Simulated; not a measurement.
**Pressure against volume in Si3Ru4**

The cell was found from a proposed guess, not taken from experiment.

Computed with an electronic-structure code, DFT PBE, scalar-relativistic, plane waves, PAW. Plane waves to 420 eV, a 14×14×14 mesh through Γ for the 7-atom cell and 0.10 eV Gaussian smearing; no spin polarisation.

```
Si Ru
1.0
    -1.45607    1.45607   10.61279
     1.45607   -1.45607   10.61279
     1.45607    1.45607  -10.61279
Si Ru
3 4
Direct
  0.14092 0.14092 0.00000
  0.85908 0.85908 0.00000
  0.00000 0.00000 0.00000
  0.56856 0.56856 0.00000
  0.43144 0.43144 0.00000
  0.29537 0.29537 0.00000
  0.70463 0.70463 0.00000
```

The cell was set to several volumes, with shape and atoms relaxed at each where symmetry leaves them free. Pressure is positive in compression, and energies count from the lowest row. No row has a gap on its mesh.

```csv
row,V (Å³/atom),P (GPa),ΔE (meV/atom)
1,11.315,44.35,189.1
2,11.700,30.29,99.8
3,12.086,?,?
4,12.472,8.43,9.8
5,12.857,0.03,0.0
6,13.243,-7.01,8.8
7,13.629,-12.87,33.1
8,14.143,-19.14,85.0
```

Problem. Find B = −V·ΔP/ΔV from rows 4 and 6 and from rows 1 and 2, and from the two its slope B′ and its value B0 at zero pressure.

Solution. Rows 4 and 6 give −(12.472 + 13.243)/2 × (-7.01 − (8.43))/(13.243 − 12.472) = 257.5 GPa at a mean pressure of 0.71 GPa. Rows 1 and 2 give −(11.315 + 11.700)/2 × (30.29 − (44.35))/(11.700 − 11.315) = 420.2 GPa at a mean pressure of 37.32 GPa. So B′ = (420.2 − 257.5)/(37.32 − (0.71)) = 4.44 and B0 = 257.5 − 4.44 × (0.71) = 254.3 GPa. A third-order Birch–Murnaghan fit to all the energies gives B0 = 255.1 GPa and B′ = 4.9.

Problem. Estimate the pressure and energy of row 3.

Solution. From row 5, V0 = 12.857 × (1 + (0.03)/254.3) = 12.859 Å³/atom. Murnaghan's form P = (B0/B′)·[(V0/V)^B′ − 1] gives (254.3/4.44) × [(12.859/12.086)^4.44 − 1] = 18.15 GPa; the computed pressure is 18.42 GPa, so the estimate is off by -0.27 GPa. The work of compression from row 4, with the mean of the two pressures, gives ΔE = 9.8 + (18.15 + 8.43)/2 × (12.472 − 12.086)/160.2 × 1000 = 41.8 meV/atom (1 eV/Å³ = 160.2 GPa); the computed value is 41.6 meV/atom.

All volumes keep the k mesh of the relaxed cell. A later test with randomly moved atoms came back to the same energy, though modes that don't fit the test's cell weren't probed.

Wall times with 7 atoms in the input, where recorded: PBE cell relaxation (2 runs), 23 s to 2 min each; PBE fixed-volume relaxation (7 runs), 1.7 to 2.7 min each. They ran on one thread of Intel Xeon Gold 6455B (Sapphire Rapids). Launch command: `dft run input.yaml --threads 1 --pin off --max-ram 2560MiB --backend cpu --events-out ev --progress --plain --runs-dir out`. This isn't a like-for-like benchmark. The hosts were shared, and the program was a development build.
